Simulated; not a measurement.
GaP (zinc blende, F-43m) under volume change, LDA in a plane-wave PAW code, scaled uniformly.

```
V (Å³/atom)  E − E(relaxed) (meV/atom)  P (GPa)  gap on the k-mesh (eV)
-----------  -------------------------  -------  ----------------------
17.824                            52.9    10.46                    1.19
18.412                            22.2     6.39                    1.26
18.999                             5.2     2.94                    1.33
19.587                             0.0     0.00                    1.39
20.174                             4.7    -2.49                    1.44
20.762                            17.8    -4.60                    1.40
21.350                            38.1    -6.39                    1.18
```

**Question.** What does a third-order Birch–Murnaghan fit give for V₀, B₀ and B′?

**Answer.** V₀ = 19.59 Å³/atom, B₀ = 89.9 GPa, B′ = 4.4.

The LDA relaxation kept the symmetry of its start; phonons on a q-mesh show no instability. Scalar-relativistic: spin–orbit coupling is off unless named, which matters more the heavier the elements.

Potentials: the later of the program's two PAW sets.
